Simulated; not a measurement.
AlBRu in space group Cmcm (No. 63; Al on 4c, B on 4c, Ru on 4c), plane-wave PAW PBEsol, all energies at zero smearing, with the estimated change up to a 700 eV cutoff added, with one set of potentials and settings (totals compare only within such a set). Cell of 6 atoms (2 Al, 2 B, 2 Ru): -12989.084 eV.

| element | reference phase | E (eV/atom) |
|---|---|---|
| Al | Fm-3m, 1 atoms in the cell | -524.5512 |
| B | R-3m, 12 atoms in the cell | -152.6704 |
| Ru | P6_3/mmc, 2 atoms in the cell | -5816.5470 |

Formation energy per atom, worked out: (-12989.084 − 2×(-524.5512) − 2×(-152.6704) − 2×(-5816.5470))/6 = -0.258 eV/atom (-25 kJ per mol of atoms), at 0 K, without zero-point energy or fitted corrections.

The start of the workflow was typed in or built on a structure type; neither database checked (COD, Materials Project) lists it. Whether it is the stable phase at ambient conditions was not checked. The cell was relaxed with PBEsol under the symmetry of its start; whether a distortion lowers the energy is not shown. No spin polarisation was allowed. The references are the lowest solids computed at this level, not always the standard phases.

Potentials: the earlier of the program's two PAW sets. The files were generated under PBE; for other functionals the program regenerates the frozen cores, and for LDA and PBEsol the local potential too.
